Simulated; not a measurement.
Consider the following.

Cd2SeS:
```cif
data_Cd2SSe
_chemical_formula_sum 'Cd2 Se1 S1'
_space_group_name_H-M_alt 'P3m1'
_space_group_IT_number 156
_space_group_name_Hall 'P 3 -2"'
_cell_length_a 4.24928
_cell_length_b 4.24928
_cell_length_c 6.92893
_cell_angle_alpha 90.000
_cell_angle_beta 90.000
_cell_angle_gamma 120.000
loop_
_atom_site_label
_atom_site_type_symbol
_atom_site_symmetry_multiplicity
_atom_site_Wyckoff_symbol
_atom_site_fract_x
_atom_site_fract_y
_atom_site_fract_z
_atom_site_occupancy
Cd1 Cd 1 a 0.00000 0.00000 0.48934 1
Cd2 Cd 1 b 0.33333 0.66667 0.01054 1
Se1 Se 1 b 0.33333 0.66667 0.62645 1
S1 S 1 a 0.00000 0.00000 0.12167 1
```

This is the r²SCAN-relaxed structure.

Question: All from plane-wave PAW r²SCAN, unless another level is named. Estimate the Bader charges.

Answer: Cd +0.84 to +0.93, Se -0.83, S -0.94 e.

The workflow started from a Materials Project entry (that database holds measured and hypothetical structures alike); the Crystallography Open Database copy checked does not list it. Its standing as an ambient phase is unchecked. The cell was relaxed with r²SCAN under the symmetry of its start; its stability against distortions is not shown here.

Potentials: the later of the program's two PAW sets.
